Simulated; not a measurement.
Here is the system:

CeO:
```xyz
2
Lattice="0.0000 2.4838 2.4838 2.4838 0.0000 2.4838 2.4838 2.4838 0.0000" Properties=species:S:1:pos:R:3 pbc="T T T"
Ce     0.0000     0.0000     0.0000
O      2.4838     2.4838     2.4838
```

This is the r²SCAN-relaxed structure.

### Question
All from r²SCAN (plane waves, PAW), unless another level is named. Give the electronic character.

### Answer
metallic (no gap).

### Question
Give the density of states at the Fermi level.

### Answer
0.86 states/eV per atom (mean over ±0.08 eV).

### Question
Give the formation energy from the elements (no fitted shifts).

### Answer
-3.04 eV/atom.

### Question
Predict the gap with spin–orbit coupling.

### Answer
none (metallic).

Space group Fm-3m (rock salt). The first step of the workflow began from a Materials Project structure, measured or hypothetical; the Crystallography Open Database copy checked does not list it. Whether it is the stable phase at ambient conditions was not checked. Symmetry was held in the r²SCAN relaxation; of distortions, only those at the zone centre were tested. The run is not spin-polarised. The 4f shell is in the valence. No Hubbard U is applied. Without spin polarisation and U, an open-shell compound can come out a false metal. The references are the lowest solids computed at this level, not always the standard phases (solids in place of the gases). Spin–orbit coupling is left out wherever it is not named.

Potentials: the later of the program's two PAW sets.
